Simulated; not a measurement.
CaO (rock salt, Fm-3m) at seven volumes, the unnamed program at the PBE level (PAW), scaled uniformly. One row is withheld.

```json
[
 {"V (Å³/atom)": "12.824", "P (GPa)": "12.20", "gap on the k-mesh (eV)": "3.62"},
 {"V (Å³/atom)": "13.247", "P (GPa)": "7.46", "gap on the k-mesh (eV)": "3.64"},
 {"V (Å³/atom)": "13.670", "P (GPa)": "3.42", "gap on the k-mesh (eV)": "3.65"},
 {"V (Å³/atom)": "14.093", "P (GPa)": "-0.01", "gap on the k-mesh (eV)": "3.66"},
 {"V (Å³/atom)": "14.516", "P (GPa)": "-2.93", "gap on the k-mesh (eV)": "3.66"},
 {"V (Å³/atom)": "14.938", "P (GPa)": "?", "gap on the k-mesh (eV)": "?"},
 {"V (Å³/atom)": "15.361", "P (GPa)": "-7.54", "gap on the k-mesh (eV)": "3.66"}
]
```

### Question
Fit the shown pressures and predict the withheld one.

### Answer
P = (3/2)B₀(x^(7/2) − x^(5/2))[1 + (3/4)(B′ − 4)(x − 1)] with x = (V₀/V)^(2/3). Least squares on the six rows gives V₀ = 14.092 Å³/atom, B₀ = 105 GPa, B′ = 4.34. At V = 14.938, x = 0.9619 and P = -5.40 GPa. The run itself gave -5.42 GPa.

### Question
Do the same for the gap.

### Answer
A parabola in y = ln(V/V₀) gives E_g = 3.66 + (0.2)y + (-2)y² eV; at y = 0.0583 that is 3.66 eV. The run gave 3.66 eV.

The cell was relaxed with PBE under the symmetry of its start.

Potentials: the later of the program's two PAW sets.
